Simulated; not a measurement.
Data:

HfC:
```cif
data_C4Hf4
_chemical_formula_sum 'Hf4 C4'
_space_group_name_H-M_alt 'Fm-3m'
_space_group_IT_number 225
_space_group_name_Hall '-F 4 2 3'
_cell_length_a 4.60679
_cell_length_b 4.60679
_cell_length_c 4.60679
_cell_angle_alpha 90.000
_cell_angle_beta 90.000
_cell_angle_gamma 90.000
loop_
_atom_site_label
_atom_site_type_symbol
_atom_site_symmetry_multiplicity
_atom_site_Wyckoff_symbol
_atom_site_fract_x
_atom_site_fract_y
_atom_site_fract_z
_atom_site_occupancy
Hf1 Hf 4 a 0.00000 0.00000 0.00000 1
C1 C 4 b 0.50000 0.50000 0.50000 1
```
(The calculation used a cell of 2 atoms; values per cell refer to that cell.)

This is the PBEsol-relaxed structure.

Q: All from the unnamed program at the PBEsol level (PAW), unless another level is named. Give the electronic character.

A: metallic (no gap).

Q: What about the density of states at the Fermi level?

A: 0.13 states/eV per atom (mean over ±0.08 eV).

Q: And the formation energy from the elements (no fitted shifts)?

A: -0.99 eV/atom.

Q: Predict the gap with spin–orbit coupling.

A: none (metallic).

The cell was relaxed with PBEsol under the symmetry of its start. The run is not spin-polarised. The references are the lowest solids computed at this level, not always the standard phases. Spin–orbit coupling is left out wherever it is not named.

Potentials: the earlier of the program's two PAW sets. The files were generated under PBE; for other functionals the program regenerates the frozen cores, and for LDA and PBEsol the local potential too.
